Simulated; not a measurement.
# Te₂W, first-principles data

Te₂W:
Space group I4₁/amd, origin choice 1 (No. 141); a = 5.212 Å, b = 5.212 Å, c = 14.154 Å, α = 90.00°, β = 90.00°, γ = 90.00°

```
atom  site  symmetry       x       y       z
----  ----  --------  ------  ------  ------
W       4b      -4m2  0.0000  0.0000  0.5000
Te      8e      2mm.  0.0000  0.0000  0.3058
```
(The calculation used a cell of 6 atoms; values per cell refer to that cell.)

Space group I4_1/amd (No. 141); conventional cell a = b = 5.212 Å, c = 14.154 Å, α = β = γ = 90.00°.

Method: PBE in a plane-wave PAW code. The cell and atoms are relaxed at this level. Other levels are named where they apply.

**Cell and energy**

| Quantity | Result |
|---|---|
| Volume per atom | 32.04 Å³ |
| Density | 7.59 g/cm³ |
| Formation energy from the elements (no fitted shifts) | 0.48 eV/atom |

**Electronic structure**

| Quantity | Value |
|---|---|
| Electronic character | metallic (no gap) |
| Density of states at the Fermi level | 0.83 states/eV per atom (mean over ±0.08 eV) |

A made-up cell: these elements were put on the sites of a structure type; neither database checked (COD, Materials Project) lists it. COD files the formula under space group No. 31. Its standing as an ambient phase is unchecked. The PBE relaxation kept the symmetry of its start; its stability against distortions is not shown here. The run is not spin-polarised. The references are the lowest solids computed at this level, not always the standard phases. Spin–orbit coupling is left out wherever it is not named.

Potentials: the later of the program's two PAW sets.
